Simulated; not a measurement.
input.yaml

```yaml
crystal:
  lattice:
    - [4.4178407808, 0.0, 0.0]
    - [0.0, 4.4178407808, 0.0]
    - [0.0, 0.0, 4.4178407808]
  atoms:
    - { symbol: Cd, position: [0.0, 0.5, 0.5] }
    - { symbol: Cd, position: [0.5, 0.0, 0.5] }
    - { symbol: Cd, position: [0.5, 0.5, 0.0] }
    - { symbol: Ir, position: [0.0, 0.0, 0.0] }
basis:
  ecutwfc: 420
kpoints:
  mp_grid: { grid: [10, 10, 10] }
hamiltonian:
  xc: pbesol
scf:
  occupations: { method: gaussian, width: 0.1 }
output:
  forces: true
  stress: true
  eigenvalues: true
  populations: true
```

Command:
```bash
dft run input.yaml --threads 1 --pin off --max-ram 1331MiB --backend cpu --events-out ev --progress --plain --runs-dir out
```

The calculation used DFT PBEsol, scalar-relativistic, plane waves, PAW.

From the run's log, abridged (final results; tables in files aren't shown):

```
SCF 1 converged in 7 iterations: F = -36349.942444 eV  dr2 = 7.11e-9
SCF converged after 7 iterations
Free energy (F): -36349.942444 eV
Harris-Foulkes:  -36349.942444 eV  (|F-HF|=9.90e-10)
Internal energy: -36349.931586 eV  (E = F + TS)
E sigma→0 (E₀):  -36349.937015 eV
Entropy (-TS):   -0.010858 eV (-2.715 meV/atom)
Fermi energy:    14.143759 eV
--- Per-component energies (eV) ---
  E_band       = -1425.268911
  E_kinetic    = 2130.318574
  E_local      = -10365.895051  (includes V_loc(G=0)·N_el)
  E_nonlocal   = 184.843092
  E_hartree    = 4716.254495
  E_xc         = -788.241510
  E_vxc        = -956.620113  (∫ρ·V_xc dr)
  E_paw        = -21128.297113  (= ΣΔE_a)
  E_vpaw       = -1850.427868  (= ΣTr[D̂ρ^β])
  E_aug_tail   = 0.000097  (compensation charges beyond the density's cutoff)
  E_ewald      = -11100.205332
  E_core_change = 1.291164  (= ΣΔE_core)
  E_smearing   = -0.010858  (= −TS)
--- Forces (eV/Å), atoms counted from 1 ---
  atom   1  Cd     0.00000000     0.00000000     0.00000000
  atom   2  Cd     0.00000000     0.00000000     0.00000000
  atom   3  Cd     0.00000000     0.00000000     0.00000000
  atom   4  Ir     0.00000000     0.00000000     0.00000000
--- Stress (GPa, compression-positive) ---
      -15.343687       0.000000       0.000000
        0.000000     -15.343687       0.000000
        0.000000       0.000000     -15.343687
  P = ⅓ Tr σ = -15.3437 GPa (-153.437 kbar)
--- Band table (eV; the first three rows and the last of 56) ---
  k-point 0: bands = ["-88.2663", "-88.2635", "-88.2635", "-76.8073", "-49.4122", "-49.4122", "-49.4122", "-49.3125", "-49.3125", "-49.3125", "-49.3112", "-49.3112", "-49.3112", "-33.6628", "-33.6628", "-33.6628", "4.7995", "5.0163", "5.0163", "5.0163", "5.3405", "5.3405", "5.8611", "5.8611", "5.8611", "6.0038", "6.0533", "6.0533", "6.3884", "6.4086", "6.4086", "6.4086", "12.3324", "12.3324", "13.3400", "13.3400", "13.3400", "14.2480", "14.2480", "14.2480", "16.8708", "17.7452", "17.7452", "21.5053", "21.5053", "21.5053", "22.3762"]
  k-point 1: bands = ["-88.2663", "-88.2636", "-88.2635", "-76.8073", "-49.4121", "-49.4121", "-49.4121", "-49.3126", "-49.3125", "-49.3125", "-49.3112", "-49.3112", "-49.3112", "-33.6629", "-33.6628", "-33.6628", "4.8273", "5.0251", "5.0417", "5.0417", "5.3516", "5.3661", "5.8522", "5.8636", "5.8636", "6.0257", "6.0545", "6.0995", "6.3659", "6.3659", "6.3712", "6.4086", "12.1370", "12.3409", "13.1465", "13.1465", "13.3364", "13.7988", "14.5426", "14.5426", "17.1148", "17.6471", "18.3286", "21.4083", "21.4150", "21.4150", "21.8921"]
  k-point 2: bands = ["-88.2661", "-88.2638", "-88.2635", "-76.8073", "-49.4119", "-49.4119", "-49.4117", "-49.3130", "-49.3125", "-49.3125", "-49.3114", "-49.3114", "-49.3112", "-33.6631", "-33.6628", "-33.6628", "4.9055", "5.0488", "5.1166", "5.1166", "5.3807", "5.4386", "5.8280", "5.8683", "5.8683", "5.9566", "6.0572", "6.2487", "6.2487", "6.3215", "6.3764", "6.4087", "11.4062", "12.3646", "12.8389", "12.8389", "13.3272", "13.3560", "15.1549", "15.1549", "17.2896", "17.3922", "19.8529", "20.8050", "20.8050", "20.9620", "21.2082"]
  k-point 55: bands = ["-88.2645", "-88.2645", "-88.2645", "-76.8072", "-49.4313", "-49.4004", "-49.4004", "-49.3229", "-49.3229", "-49.3229", "-49.3024", "-49.3024", "-49.3024", "-33.6634", "-33.6634", "-33.6634", "5.1055", "5.1264", "5.1264", "5.1264", "5.5243", "5.5243", "5.5243", "5.8225", "5.8225", "5.8225", "6.0154", "6.0154", "6.3549", "6.3549", "6.3549", "11.3367", "11.3367", "11.3367", "12.0306", "12.9826", "12.9826", "12.9826", "13.5054", "13.5054", "14.4381", "15.8164", "15.8164", "15.8164", "26.9805", "26.9961", "26.9961"]
--- Löwdin populations: 4 sites ---
  site symbol q [e]
     0     Cd     19.2813
     1     Cd     19.2813
     2     Cd     19.2813
     3     Ir     17.7357
  spilling = 0.018445 (of n_electrons = 77.000000)
```

Self-consistency was reached.

Spin–orbit coupling is left out, which can shift energies with elements as heavy as these.

The PBEsol single point behind this (4 atoms in its input) needed 25 s of wall time on one thread (processor not recorded). The program was a development build.
